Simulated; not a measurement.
Input file for the program:

Input:
```yaml
crystal:
  lattice:
    - [5.086071565, 0.0, 0.0]
    - [0.0, 8.2041806461, 0.0]
    - [-4.5459252473, 0.0, 7.5900839723]
  atoms:
    - { symbol: Mg, position: [0.4881494793, 0.8566708649, 0.3920849008] }
    - { symbol: Mg, position: [0.5118505207, 0.1433291351, 0.6079150992] }
    - { symbol: Mg, position: [0.5118505207, 0.3566708649, 0.1079150992] }
    - { symbol: Mg, position: [0.4881494793, 0.6433291351, 0.8920849008] }
    - { symbol: Mg, position: [0.5, 0.5, 0.5] }
    - { symbol: Mg, position: [0.5, 0.0, 0.0] }
    - { symbol: P, position: [0.8365593979, 0.8047075693, 0.8009531779] }
    - { symbol: P, position: [0.1634406021, 0.1952924307, 0.1990468221] }
    - { symbol: P, position: [0.1634406021, 0.3047075693, 0.6990468221] }
    - { symbol: P, position: [0.8365593979, 0.6952924307, 0.3009531779] }
    - { symbol: O, position: [0.6926432738, 0.5753331527, 0.1448830166] }
    - { symbol: O, position: [0.3073567262, 0.4246668473, 0.8551169834] }
    - { symbol: O, position: [0.3073567262, 0.0753331527, 0.3551169834] }
    - { symbol: O, position: [0.6926432738, 0.9246668473, 0.6448830166] }
    - { symbol: O, position: [0.6825523044, 0.8647591436, 0.2393133936] }
    - { symbol: O, position: [0.3174476956, 0.1352408564, 0.7606866064] }
    - { symbol: O, position: [0.3174476956, 0.3647591436, 0.2606866064] }
    - { symbol: O, position: [0.6825523044, 0.6352408564, 0.7393133936] }
    - { symbol: O, position: [0.1828842237, 0.6991105542, 0.3767677335] }
    - { symbol: O, position: [0.8171157763, 0.3008894458, 0.6232322665] }
    - { symbol: O, position: [0.8171157763, 0.1991105542, 0.1232322665] }
    - { symbol: O, position: [0.1828842237, 0.8008894458, 0.8767677335] }
    - { symbol: O, position: [0.7597753886, 0.8551080262, 0.9413244081] }
    - { symbol: O, position: [0.2402246114, 0.1448919738, 0.0586755919] }
    - { symbol: O, position: [0.2402246114, 0.3551080262, 0.5586755919] }
    - { symbol: O, position: [0.7597753886, 0.6448919738, 0.4413244081] }
kpoints:
  mp_grid: { grid: [6, 4, 4] }
hamiltonian:
  xc: r2scan
  pseudopotentials: { kind: paw }
scf:
  occupations: { method: gaussian, width: 0.01 }
relax:
  f_tol: 0.01
  max_steps: 60
  cell: { stress_tol: 0.015 }
output: { eigenvalues: true }
```

Output (shortened):

```
Pseudopotential: Mg, paw, valence charge 10
Pseudopotential: P, paw, valence charge 5
Pseudopotential: O, paw, valence charge 6
Functional definition: r2SCAN
Crystal: 26 atoms, lattice volume = 316.712 Å³
Basis set: ecut = 500 eV, 8053 PW (Γ), exchange–correlation on 160×240×288 points (64 copies of the dense FFT grid, shifted against one another)
Bands: 114, of which v1, the nominal top of the filled ones, is band 88 counted from 1 (87 counted from 0)
Symmetry: 4 space group operations
Space group: P21/c (ITA 14), of the structure as read, at distance tolerance 6.8e-5 Å
k-points: 42 of 96
SCF iter   1: F=—  HF=-23724.427926 eV  |F-HF|=—  |Δ(HF+E_count)|=         —  Δρ=8.70e-3  dr2=2.05e-1  dr2_τ=2.08e0  ethr=1.77e-3  ⟨swp⟩=7.0  Hψ=22730  notcnv=0  defer=302
preconditioner: auto → Resta (q_TF=auto, 2.474 Å⁻¹)
SCF iter   2: F=—  HF=-23725.060606 eV  |F-HF|=—  |Δ(HF+E_count)|=   6.33e-1  Δρ=4.85e-3  dr2=3.95e-2  dr2_τ=4.81e-3  ethr=1.17e-4  ⟨swp⟩=3.2  Hψ=9558  notcnv=0  defer=878
SCF iter   3: F=—  HF=-23725.059486 eV  |F-HF|=—  |Δ(HF+E_count)|=   1.12e-3  Δρ=1.11e-3  dr2=2.66e-3  dr2_τ=4.98e-4  ethr=2.24e-5  ⟨swp⟩=2.2  Hψ=6150  notcnv=0  defer=878
SCF iter   4: F=—  HF=-23725.059699 eV  |F-HF|=—  |Δ(HF+E_count)|=   2.13e-4  Δρ=3.53e-4  dr2=2.19e-4  dr2_τ=5.47e-5  ethr=1.51e-6  ⟨swp⟩=2.0  Hψ=6813  notcnv=0  defer=878
SCF iter   5: F=—  HF=-23725.059707 eV  |F-HF|=—  |Δ(HF+E_count)|=   7.97e-6  Δρ=1.08e-4  dr2=2.82e-5  dr2_τ=4.44e-6  ethr=1.25e-7  ⟨swp⟩=2.0  Hψ=6600  notcnv=0  defer=878
SCF iter   6: F=—  HF=-23725.059498 eV  |F-HF|=—  |Δ(HF+E_count)|=   2.09e-4  Δρ=2.97e-5  dr2=2.49e-6  dr2_τ=2.99e-7  ethr=1.60e-8  ⟨swp⟩=2.4  Hψ=6649  notcnv=0  defer=878
SCF iter   7: F=—  HF=-23725.059499 eV  |F-HF|=—  |Δ(HF+E_count)|=   1.17e-6  Δρ=1.33e-5  dr2=4.73e-7  dr2_τ=3.62e-8  ethr=1.41e-9  ⟨swp⟩=2.8  Hψ=6896  notcnv=0  defer=878
SCF iter   8: F=-23725.059499 eV  HF=-23725.059499 eV  |F-HF|=1.63e-8  |Δ(HF+E_count)|=   5.37e-8  Δρ=2.83e-6  dr2=2.27e-8  dr2_τ=1.90e-9  ethr=5.68e-11  ⟨swp⟩=16.3  Hψ=27516  notcnv=0
SCF 1 converged in 8 iterations: F = -23725.059499 eV  dr2 = 2.27e-8
relax step   1: F+E_penalty+E_count = -23725.05949944 eV  Δ(F+E_penalty+E_count) = +0.000e0 eV  max|allowed force component| = 8.257e-3 eV/Å  Δτ_max = 0.0000 Å  P = -0.007 GPa  Ω = 316.712 Å³  (8 SCF iters, dr2 threshold 1.00e-7 eV, accepted)
Crystal: 26 atoms, lattice volume = 316.725 Å³
iter 1 solved again at ethr=7.29e-9 eV; its pass at ethr=3.10e-3 eV (dr2=1.28e-5 eV) is discarded
SCF iter   1: F=—  HF=-23725.059529 eV  |F-HF|=—  |Δ(HF+E_count)|=         —  Δρ=9.99e-5  dr2=1.28e-5  dr2_τ=1.42e-4  ethr=7.29e-9  ⟨swp⟩=4.0  Hψ=20853  notcnv=0
preconditioner: auto → Resta (q_TF=auto, 2.474 Å⁻¹)
SCF iter   2: F=—  HF=-23725.059535 eV  |F-HF|=—  |Δ(HF+E_count)|=   5.79e-6  Δρ=5.60e-5  dr2=4.16e-6  dr2_τ=4.03e-7  ethr=7.25e-9  ⟨swp⟩=2.0  Hψ=7335  notcnv=0
SCF iter   3: F=—  HF=-23725.059536 eV  |F-HF|=—  |Δ(HF+E_count)|=   1.27e-6  Δρ=1.47e-5  dr2=4.37e-7  dr2_τ=1.07e-7  ethr=2.36e-9  ⟨swp⟩=2.0  Hψ=8536  notcnv=0
SCF iter   4: F=—  HF=-23725.059536 eV  |F-HF|=—  |Δ(HF+E_count)|=   2.70e-8  Δρ=4.28e-6  dr2=2.31e-8  dr2_τ=4.19e-9  ethr=2.49e-10  ⟨swp⟩=2.0  Hψ=7747  notcnv=0
SCF iter   5: F=—  HF=-23725.059536 eV  |F-HF|=—  |Δ(HF+E_count)|=   2.18e-8  Δρ=1.06e-6  dr2=2.35e-9  dr2_τ=3.54e-10  ethr=1.31e-11  ⟨swp⟩=2.0  Hψ=7197  notcnv=0
SCF iter   6: F=-23725.059536 eV  HF=-23725.059536 eV  |F-HF|=5.82e-11  |Δ(HF+E_count)|=   2.15e-9  Δρ=2.95e-7  dr2=2.36e-10  dr2_τ=2.45e-11  ethr=1.00e-12  ⟨swp⟩=6.4  Hψ=17632  notcnv=0
SCF 2 converged in 6 iterations: F = -23725.059536 eV  dr2 = 2.36e-10
relax step   2: F+E_penalty+E_count = -23725.05953631 eV  Δ(F+E_penalty+E_count) = -3.686e-5 eV  max|allowed force component| = 7.564e-3 eV/Å  Δτ_max = 0.0006 Å  P = -0.003 GPa  Ω = 316.725 Å³  energy of the carried Pulay correction = -6.662e-6 eV  (6 SCF …
Crystal: 26 atoms, lattice volume = 316.725 Å³
iter 1 solved again at ethr=3.14e-7 eV; its pass at ethr=3.10e-3 eV (dr2=5.53e-4 eV) is discarded
SCF iter   1: F=—  HF=-23725.059754 eV  |F-HF|=—  |Δ(HF+E_count)|=         —  Δρ=1.03e-5  dr2=7.95e-9  dr2_τ=6.73e-10  ethr=3.14e-7  ⟨swp⟩=6.7  Hψ=39286  notcnv=0
preconditioner: auto → Resta (q_TF=auto, 2.474 Å⁻¹)
SCF iter   2: F=—  HF=-23725.059540 eV  |F-HF|=—  |Δ(HF+E_count)|=   2.14e-4  Δρ=5.19e-6  dr2=2.54e-9  dr2_τ=4.25e-8  ethr=4.52e-12  ⟨swp⟩=4.9  Hψ=13897  notcnv=0
SCF iter   3: F=—  HF=-23725.059540 eV  |F-HF|=—  |Δ(HF+E_count)|=   4.06e-7  Δρ=2.30e-6  dr2=3.66e-10  dr2_τ=8.38e-9  ethr=1.44e-12  ⟨swp⟩=2.0  Hψ=7056  notcnv=0
SCF iter   4: F=—  HF=-23725.059539 eV  |F-HF|=—  |Δ(HF+E_count)|=   8.34e-8  Δρ=9.35e-7  dr2=7.28e-11  dr2_τ=1.39e-9  ethr=1.00e-12  ⟨swp⟩=2.1  Hψ=6672  notcnv=0
SCF iter   5: F=—  HF=-23725.059539 eV  |F-HF|=—  |Δ(HF+E_count)|=   1.58e-8  Δρ=2.06e-7  dr2=8.72e-12  dr2_τ=6.32e-11  ethr=1.00e-12  ⟨swp⟩=8.5  Hψ=23047  notcnv=0
SCF iter   6: F=-23725.059539 eV  HF=-23725.059539 eV  |F-HF|=3.64e-12  |Δ(HF+E_count)|=  7.35e-10  Δρ=4.36e-8  dr2=2.41e-12  dr2_τ=1.28e-12  ethr=1.00e-12  ⟨swp⟩=5.0  Hψ=16870  notcnv=0
SCF 3 converged in 6 iterations: F = -23725.059539 eV  dr2 = 2.41e-12
relax step   3: F+E_penalty+E_count = -23725.05953943 eV  Δ(F+E_penalty+E_count) = -3.122e-6 eV  max|allowed force component| = 7.562e-3 eV/Å  Δτ_max = 0.0000 Å  P = -0.003 GPa  Ω = 316.725 Å³  stress off target by 1.33e-2 GPa  SCF on the basis re-selected at …
basis re-selected at this cell: Δ(F+E_penalty+E_count) = -3.122e-6 eV, ΔP =  0.000 GPa vs the last step
the relaxation is at rest under the 4 symmetry operations that the run kept from its start: a minimum is not shown …
SCF converged after 6 iterations
Stability not checked: this state was not tested for a lower state beside it, because too few of the mixer's solves of this state at the end of the SCF gave a …
Free energy (F): -23725.059539 eV
Harris-Foulkes:  -23725.059539 eV  (|F-HF|=3.64e-12)
Internal energy: -23725.059539 eV  (E = F + TS)
E sigma→0 (E₀):  -23725.059539 eV
Fermi energy:    6.240882 eV
--- Per-component energies (eV) ---
  E_band       = -2651.651182
  E_kinetic    = 3649.278399
  E_local      = -17778.965311  (includes V_loc(G=0)·N_el)
  E_nonlocal   = 1450.374909
  E_hartree    = 6503.751999
  E_xc         = -1595.282536
  E_vxc        = -2231.317510  (∫ρ·V_xc dr)
  E_paw        = -6649.279898  (= ΣΔE_a)
  E_vpaw       = -893.138674  (= ΣTr[D̂ρ^β])
  E_aug_tail   = 0.016698  (compensation charges beyond the density's cutoff)
  E_vtau       = 144.596214  (kinetic-family band-sum trace: ∫τ·v_τ [+ j·A + Jᵃ·Aᵃ] dr)
  E_ewald      = -9303.922129
  E_core_change = -1.031672  (= ΣΔE_core)
  E_smearing   =  0.000000  (= −TS)
  E_closure    = 0.000000  (closes the sum)
  Σ components = -23725.059539   (vs F -23725.059539, Δ=0.00e0)
  [band-id]    e_kinetic+e_local+e_nonlocal+2·e_hartree+e_vxc+e_vpaw+e_augmentation_tail+e_vtau = -2651.651276   (vs E_band -2651.651182, Δ=-9.36e-5)
--- Forces (eV/Å), atoms counted from 1 ---
  atom   1  Mg    -0.00442862    -0.00284306     0.00602751
  atom   2  Mg     0.00442862     0.00284306    -0.00602751
  atom   3  Mg     0.00442862    -0.00284306    -0.00602751
  atom   4  Mg    -0.00442862     0.00284306     0.00602751
  atom   5  Mg     0.00000000     0.00000000     0.00000000
  atom   6  Mg     0.00000000     0.00000000     0.00000000
  atom   7  P     -0.00355020    -0.00756244    -0.00485736
  atom   8  P      0.00355020     0.00756244     0.00485736
  atom   9  P      0.00355020    -0.00756244     0.00485736
  atom  10  P     -0.00355020     0.00756244    -0.00485736
  atom  11  O      0.00011751    -0.00115076     0.00162304
  atom  12  O     -0.00011751     0.00115076    -0.00162304
  atom  13  O     -0.00011751    -0.00115076    -0.00162304
  atom  14  O      0.00011751     0.00115076     0.00162304
  atom  15  O      0.00213642    -0.00559641     0.00338881
  atom  16  O     -0.00213642     0.00559641    -0.00338881
  atom  17  O     -0.00213642    -0.00559641    -0.00338881
  atom  18  O      0.00213642     0.00559641     0.00338881
  atom  19  O      0.00218263    -0.00412468    -0.00176823
  atom  20  O     -0.00218263     0.00412468     0.00176823
  atom  21  O     -0.00218263    -0.00412468     0.00176823
  atom  22  O      0.00218263     0.00412468    -0.00176823
  atom  23  O     -0.00210525    -0.00000467     0.00289398
  atom  24  O      0.00210525     0.00000467    -0.00289398
  atom  25  O      0.00210525    -0.00000467    -0.00289398
  atom  26  O     -0.00210525     0.00000467     0.00289398
  max |Σ_I F_I| component: 2.60e-18 eV/Å
--- Stress (GPa, compression-positive) ---
       -0.011809       0.000000      -0.004578
        0.000000       0.002723       0.000000
       -0.004553       0.000000       0.000222
  P = ⅓ Tr σ = -0.0030 GPa (-0.030 kbar)
--- Band table (eV; the first three rows and the last of 42) ---
  k-point 0: bands = ["-71.6323", "-71.6323", "-71.6309", "-71.6309", "-71.5473", "-71.5473", "-36.7787", "-36.7786", "-36.7726", "-36.7725", "-36.7497", "-36.7496", "-36.7356", "-36.7356", "-36.7315", "-36.7313", "-36.7273", "-36.7272", "-36.6697", …
  k-point 1: bands = ["-71.6323", "-71.6323", "-71.6309", "-71.6309", "-71.5473", "-71.5473", "-36.7787", "-36.7786", "-36.7726", "-36.7725", "-36.7497", "-36.7496", "-36.7356", "-36.7356", "-36.7314", "-36.7313", "-36.7273", "-36.7272", "-36.6697", …
  k-point 2: bands = ["-71.6323", "-71.6323", "-71.6309", "-71.6309", "-71.5473", "-71.5473", "-36.7787", "-36.7787", "-36.7726", "-36.7726", "-36.7496", "-36.7496", "-36.7356", "-36.7356", "-36.7314", "-36.7314", "-36.7273", "-36.7273", "-36.6697", …
  k-point 41: bands = ["-71.6323", "-71.6323", "-71.6309", "-71.6309", "-71.5473", "-71.5473", "-36.7788", "-36.7788", "-36.7726", "-36.7726", "-36.7501", "-36.7501", "-36.7353", "-36.7353", "-36.7296", "-36.7296", "-36.7288", "-36.7288", "-36.6697", …
--- Relaxed structure (2 steps of the walk, 2 accepted, 1 SCFs on fresh bases) ---
  F+E_penalty+E_count = -23725.05953943 eV   max|allowed force component| = 7.562e-3 eV/Å   (the final SCF, on the basis selected at the relaxed cell)
  cell:  # Å, volume = 316.7250 Å³
    - [5.085740232383479, 0.0, 3.942347903217424e-6]
    - [0.0, 8.205370651904552, 0.0]
    - [-4.545623219292982, 0.0, 7.589790942422105]
  atoms:
    - { symbol: Mg, position: [0.48811462891909874, 0.8566298004831869, 0.39212535305942486] }
    - { symbol: Mg, position: [0.5118853710809015, 0.143370199516813, 0.6078746469405751] }
    - { symbol: Mg, position: [0.5118853710809014, 0.356629800483187, 0.10787464694057518] }
    - { symbol: Mg, position: [0.48811462891909885, 0.6433701995168131, 0.8921253530594248] }
    - { symbol: Mg, position: [0.5, 0.5, 0.5] }
    - { symbol: Mg, position: [0.5, 0.0, 0.0] }
    - { symbol: P, position: [0.8365053277233756, 0.8047388123453126, 0.8009551470505868] }
    - { symbol: P, position: [0.1634946722766246, 0.1952611876546873, 0.19904485294941318] }
    - { symbol: P, position: [0.16349467227662456, 0.3047388123453126, 0.6990448529494132] }
    - { symbol: P, position: [0.8365053277233756, 0.6952611876546874, 0.3009551470505868] }
    - { symbol: O, position: [0.6925846287395798, 0.5753058652354939, 0.14489240416275143] }
    - { symbol: O, position: [0.30741537126042007, 0.42469413476450596, 0.8551075958372485] }
    - { symbol: O, position: [0.30741537126042007, 0.075305865235494, 0.3551075958372485] }
    - { symbol: O, position: [0.6925846287395799, 0.924694134764506, 0.6448924041627514] }
    - { symbol: O, position: [0.6825144162314335, 0.8647032613220873, 0.239322149998698] }
    - { symbol: O, position: [0.31748558376856656, 0.13529673867791242, 0.760677850001302] }
    - { symbol: O, position: [0.3174855837685665, 0.3647032613220875, 0.26067785000130195] }
    - { symbol: O, position: [0.6825144162314335, 0.6352967386779125, 0.7393221499986979] }
    - { symbol: O, position: [0.18284400662338968, 0.6990580032365544, 0.3767548141479179] }
    - { symbol: O, position: [0.8171559933766104, 0.3009419967634456, 0.6232451858520821] }
    - { symbol: O, position: [0.8171559933766105, 0.19905800323655445, 0.12324518585208216] }
    - { symbol: O, position: [0.18284400662338973, 0.8009419967634455, 0.8767548141479178] }
    - { symbol: O, position: [0.7597556871523521, 0.8551153599082479, 0.9413534465431466] }
    - { symbol: O, position: [0.2402443128476479, 0.14488464009175206, 0.0586465534568533] }
    - { symbol: O, position: [0.24024431284764797, 0.3551153599082479, 0.5586465534568533] }
    - { symbol: O, position: [0.7597556871523522, 0.6448846400917521, 0.44135344654314673] }
```

Cost: around 15 core-minutes (rough) on shared cores.

Space group P2_1/c. The workflow started from a Materials Project entry (that database holds measured and hypothetical structures alike); the Crystallography Open Database files this formula in space group No. 14, but the cells were not matched. Its standing as an ambient phase is unchecked. The r²SCAN relaxation kept the symmetry of its start; its stability against distortions is not shown here.

Potentials: the later of the program's two PAW sets.

The program is a plane-wave DFT code.
